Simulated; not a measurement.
A starting guess for Ti2SiB2:

```yaml
crystal:
  lattice:
    - [2.93973, 0.00000, 0.00000]
    - [-1.46987, 2.54588, 0.00000]
    - [0.00000, 0.00000, 7.57620]
  atoms:
    - { symbol: Ti, position: [0.33333, 0.66667, 0.69940] }
    - { symbol: Ti, position: [0.33333, 0.66667, 0.30060] }
    - { symbol: Si, position: [0.00000, 0.00000, 0.00000] }
    - { symbol: B, position: [0.00000, 0.00000, 0.50000] }
    - { symbol: B, position: [0.66667, 0.33333, 0.50000] }
```

### Question
What pressure and largest force component does PBE in a plane-wave PAW code find here?

### Answer
6.6 GPa and 2.27 eV/Å.

### Question
Cell and atoms are relaxed under the start's symmetry. What changes?

### Answer
The volume grows by 0.3 % and the energy changes by -81 meV/atom; space group P-6m2. Structure at the end of this first relaxation, on a coarse k-mesh:
```yaml
crystal:
  lattice:
    - [3.00873, 0.00000, 0.00000]
    - [-1.50437, 2.60564, 0.00000]
    - [0.00000, 0.00000, 7.25466]
  atoms:
    - { symbol: Ti, position: [0.33333, 0.66667, 0.71760] }
    - { symbol: Ti, position: [0.33333, 0.66667, 0.28240] }
    - { symbol: Si, position: [0.00000, 0.00000, 0.00000] }
    - { symbol: B, position: [0.00000, 0.00000, 0.50000] }
    - { symbol: B, position: [0.66667, 0.33333, 0.50000] }
```

The start of the workflow was typed in or built on a structure type; neither database checked (COD, Materials Project) lists it. Its standing as an ambient phase is unchecked. Symmetry was held in the PBE relaxation; whether a distortion lowers the energy is not shown. The run is not spin-polarised.

Potentials: the earlier of the program's two PAW sets.
